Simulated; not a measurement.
Relaxed-ion elastic tensor of Zr in space group P6/mmm (No. 191; Zr on 1a, Zr on 2d) in GPa (Voigt order), PBEsol (plane waves, PAW); density 6.82 g/cm³, 22.20 Å³ per atom.

```json
[
 {"": "1", "1": "173", "2": "81.1", "3": "51.1", "4": "0.0", "5": "0.0", "6": "0.0"},
 {"": "2", "1": "81.1", "2": "173", "3": "51.1", "4": "0.0", "5": "0.0", "6": "0.0"},
 {"": "3", "1": "51.1", "2": "51.1", "3": "205", "4": "0.0", "5": "0.0", "6": "0.0"},
 {"": "4", "1": "0.0", "2": "0.0", "3": "0.0", "4": "31.9", "5": "0.0", "6": "0.0"},
 {"": "5", "1": "0.0", "2": "0.0", "3": "0.0", "4": "0.0", "5": "31.9", "6": "0.0"},
 {"": "6", "1": "0.0", "2": "0.0", "3": "0.0", "4": "0.0", "5": "0.0", "6": "45.8"}
]
```

**Question.** Is the crystal mechanically stable?

**Answer.** Yes: the smallest eigenvalue of C is 31.9 GPa.

**Question.** Work out the Voigt, Reuss and Hill averages.

**Answer.** K_V = 102, K_R = 102, K_H = 102; G_V = 46.4, G_R = 41.9, G_H = 44.1 GPa.

**Question.** Give Young's modulus, Poisson's ratio, Pugh's ratio and the universal anisotropy index.

**Answer.** E = 9KG/(3K + G) = 116 GPa; ν = 0.31; K/G = 2.31 (ductile by the Pugh limit of 1.75); A_U = 5G_V/G_R + K_V/K_R − 6 = 0.54.

**Question.** Estimate the sound speeds and the Debye temperature.

**Answer.** v_l = √((K + 4G/3)/ρ) = 4850 m/s, v_t = √(G/ρ) = 2540 m/s, mean 2840 m/s; Θ = (h/k)(3n/4πV)^(1/3) v_m = 301 K.

**Question.** Solve the Christoffel equation for the three sound speeds along x, y, z.

**Answer.** Eigenvalues of C_ijkl n_j n_l equal ρv². In km/s, slowest first: x 2.16, 2.59, 5.03; y 2.16, 2.59, 5.03; z 2.16, 2.16, 5.48.

**Question.** How much does each axis shrink under pressure?

**Answer.** Linear compressibilities β_i = Σ_j S_ij (j = 1 to 3): x 3.3, y 3.3, z 3.2 per TPa.

This is a known high-pressure phase of the composition, computed here at zero pressure and temperature. The cell was relaxed with PBEsol under the symmetry of its start; of distortions, only those at the zone centre were tested. The run is not spin-polarised. As this level gives no gap, shear constants depend on the k-mesh and smearing (Fermi–Dirac, 0.1 eV here).

Potentials: the earlier of the program's two PAW sets. The files were generated under PBE; for other functionals the program regenerates the frozen cores, and for LDA and PBEsol the local potential too.
